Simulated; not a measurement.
Q: Monolayer Ti$_{3}$C$_{2}$S$_{2}$ (M3X2T2 MXene-type, P-3m1 in the vacuum cell, 7 atoms) is relaxed with plane-wave PAW r²SCAN+D4. What in-plane lattice and thickness result?

A: a = 3.147 Å; 7.99 Å between the outermost nuclei.

Electronic character: metallic. Work function: 6.43 eV. Bader charges: S -0.83, Ti +1.78 to +1.79, C -1.84 e.

The layer was typed in or built on a layer type; whether it exists free-standing was not checked. The cell was relaxed with r²SCAN+D4 under the symmetry of its start; whether a distortion lowers the energy is not shown. The run is not spin-polarised.

Potentials: the later of the program's two PAW sets.
